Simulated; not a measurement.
# Structure search for YScBr2

All numbers below come from DFT PBE, scalar-relativistic, plane waves, PAW. All cells share a 420 eV cutoff and Γ-centred k meshes spaced at most about 0.3 Å⁻¹ (about 0.25 or finer for metals, 2π included). Spin is collinear in cells that carry moments; the others ran without spin or lost their moments.

Energies over the elements count from the elements' standard structures at the same level, with no fitted energy shifts. The references include crystalline Br.

These are static total energies at zero pressure. Larger cells and other orderings weren't all tried, so the list isn't exhaustive. Weakly bound directions are ill-defined at this level, which has no dispersion term (Amm2 at 31.4 Å³/atom), and this can change margins and order among such cells. Kohn–Sham gaps at this level usually fall short of measured ones. The reference form of Br is held partly by dispersion forces, which this level lacks. The magnetic state reached may not be the lowest.

Invented guesses were relaxed alike, and ends that match in structure, energy and magnetic state were merged. ΔE counts from the first row. Coordination counts Br atoms around Sc and Y (those within 1.25 times the shortest such distance or 1.15 times the sum of covalent radii; a plus sign parts nearer from farther groups; the shortest distance is added where it is long for a bond). The ends were matched against large subsets of the Crystallography Open Database and the Materials Project, so a missing match doesn't prove that a structure is unreported.

```csv
#,reached from,type and space group,atoms,Å³/atom,coordination,ΔE (meV/atom),gap on mesh (eV),moments,in databases
1,HfScSi2 type (Amm2),Amm2 (No. 38),4,31.4,"Y 4+1, Sc 4",0,0.39,none,no match
2,NaGdS2 type (R-3m),R-3m (No. 166),4,24.4,"Y 6, Sc 6",286,0.00,none,no match
3,LuNiC2 type (Amm2),Amm2 (No. 38),4,28.2,"Y 4, Sc 4",377,0.00,"parallel, 0.5 μB",no match
4,AlGaN2 type (P-4m2),P-4m2 (No. 115),4,31.8,"Y 4, Sc 4",594,0.00,none,no match
5,random cell,P6/mmm (No. 191),4,40.0,"Y 6, Sc 12 from 4.5 Å",978,0.00,"parallel, 1.0 μB",no match
```

The lowest: Space group Amm2 (No. 38), orthorhombic, a = 3.623 Å, b = 3.622 Å, c = 19.132 Å. Y has 4 Br at 3.06 Å, 4 Sc at 3.41 Å, 1 Br at 3.59 Å and 4 Y at 3.62 Å; Sc is surrounded by 4 Br at 2.89 Å, 4 Y at 3.41 Å, 4 Sc at 3.62 Å and 1 Br at 3.94 Å; Br on its first site is surrounded by 4 Sc at 2.89 Å, 1 Y at 3.59 Å and 4 Br at 3.62 Å; Br on its second site is surrounded by 4 Y at 3.06 Å, 4 Br at 3.62 Å and 1 Sc at 3.94 Å. Its energy over the elements is −1.137 eV/atom. It lies below the elements, which doesn't yet make it stable against other compounds or structures. An observed structure of this formula, if there is one, may be missing.

```
Y Sc Br
1.0
     3.62327    0.00000    0.00000
     0.00000    1.81122    9.56610
     0.00000   -1.81122    9.56610
Y Sc Br
1 1 2
Direct
  0.50000 0.19565 0.19565
  0.00000 0.81346 0.81346
  0.50000 0.38311 0.38311
  0.00000 0.60778 0.60778
```

The second: Space group R-3m (No. 166), trigonal, a = 3.520 Å, c = 27.245 Å. Y is surrounded by 6 Br at 3.12 Å and 6 Y at 3.52 Å; around Sc lie 6 Br at 2.97 Å and 6 Sc at 3.52 Å; around Br lie 3 Sc at 2.97 Å, 3 Y at 3.12 Å and 6 Br at 3.52 Å. Counting Br atoms around Sc and Y, the first has Y 4+1, Sc 4 and the second has Y 6, Sc 6. Cells relaxed within their symmetry can be saddle points. Some structure types and database cells were kept out of the candidates from the start, so a known form may be missing.
